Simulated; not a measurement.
Cu₃Pt:
Space group Pm-3m (No. 221); a = b = c = 3.667 Å, α = β = γ = 90.00°

| atom | site | symmetry | x | y | z |
|---|---|---|---|---|---|
| Cu | 3c | 4/mm.m | 0.0000 | 0.5000 | 0.5000 |
| Pt | 1a | m-3m | 0.0000 | 0.0000 | 0.0000 |

Relaxed with PBEsol.

Problem. Decompose the optical modes at the zone centre into irreducible representations, and say which are infrared and Raman allowed.

Solution. Point group m-3m: Γ_opt = 2T1u + T2u. Infrared: T1u. Raman: none.

Problem. Assign frequencies (DFPT, DFT-PBEsol with PAW potentials).

Solution. T1u 143, T2u 186, T1u 240 cm⁻¹.

The workflow started from a Materials Project entry (that database holds measured and hypothetical structures alike); the Crystallography Open Database files this formula in space group No. 221, but the cells were not matched. Whether it is the stable phase at ambient conditions was not checked. The cell was relaxed with PBEsol under the symmetry of its start; of distortions, only those at the zone centre were tested. The run is not spin-polarised. As this level gives no gap, phonon frequencies hold no LO–TO term and depend on the k-mesh and smearing (Fermi–Dirac, 0.1 eV here). Scalar-relativistic: spin–orbit coupling is off unless named, which matters more the heavier the elements.

Potentials: the later of the program's two PAW sets.
